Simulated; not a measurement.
SiC (wurtzite, space group No. 186) at seven volumes, plane-wave PAW HSE06, shape and atoms relaxed at each. One row is withheld.

| V (Å³/atom) | P (GPa) |
|---|---|
| 9.359 | ? |
| 9.667 | 16.23 |
| 9.976 | 7.52 |
| 10.284 | -0.01 |
| 10.593 | -6.53 |
| 10.901 | -12.16 |
| 11.210 | -17.03 |

Question: Fit the shown pressures and predict the withheld one.

Answer: P = (3/2)B₀(x^(7/2) − x^(5/2))[1 + (3/4)(B′ − 4)(x − 1)] with x = (V₀/V)^(2/3). Least squares on the six rows gives V₀ = 10.284 Å³/atom, B₀ = 233 GPa, B′ = 3.84. At V = 9.359, x = 1.0648 and P = 26.31 GPa. The run itself gave 26.29 GPa.

Space group P6_3mc (wurtzite). The HSE06 relaxation kept the symmetry of its start.

Potentials: the later of the program's two PAW sets.
